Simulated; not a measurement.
**ZnPbO2: balancing the decomposition**

Method: DFT PBE, scalar-relativistic, plane waves, PAW. Settings: cutoff 420 eV, Γ-centred meshes spaced at most about 0.3 Å⁻¹, and about 0.25 Å⁻¹ or finer for metals (2π included), Gaussian smearing. No spin polarisation.

Formation energies are uncorrected and refer to the elements' standard structures at the same level (O₂ as a molecule).

Temperature and zero-point effects are left out. No dispersion correction is applied, so the spacing and binding between layers, chains or molecules are poorly described (PbO P4/nmm). Spin–orbit coupling, which can matter for Pb, is left out.

A trial structure of ZnPbO2 (reached from: Zn between sheets of the AgF2 type, stage 1; relaxed: space group R-3m (No. 166), a = 3.257 Å, c = 19.384 Å) has a formation energy of -0.739 eV/atom. At its composition the lowest mixture among the elements and 11 reference phases computed alike (others may be missing) consists of these:

| phase | source | ΔE_f (eV/atom) |
| --- | --- | --- |
| PbO (P4/nmm) | COD | -1.096 |
| ZnO (P6_3mc) | Materials Project | -1.424 |

Question: Write the balanced decomposition and find its energy per atom, per formula unit and per mole of formula units.

Answer: Balancing Zn, Pb and O gives ZnPbO2 → PbO + ZnO. The left side holds 4 atoms, and the products take 2/4 (PbO) and 2/4 (ZnO) of them. The mixture therefore lies at 2/4 × (-1.096) + 2/4 × (-1.424) = -1.260 eV/atom. The reaction energy is -1.260 − (-0.739) = -0.521 eV/atom. Times 4 atoms that is -2.084 eV per ZnPbO2, and times 96.485 it is -201 kJ per mole of ZnPbO2. Decomposition is downhill, so the trial structure is unstable against this mixture.
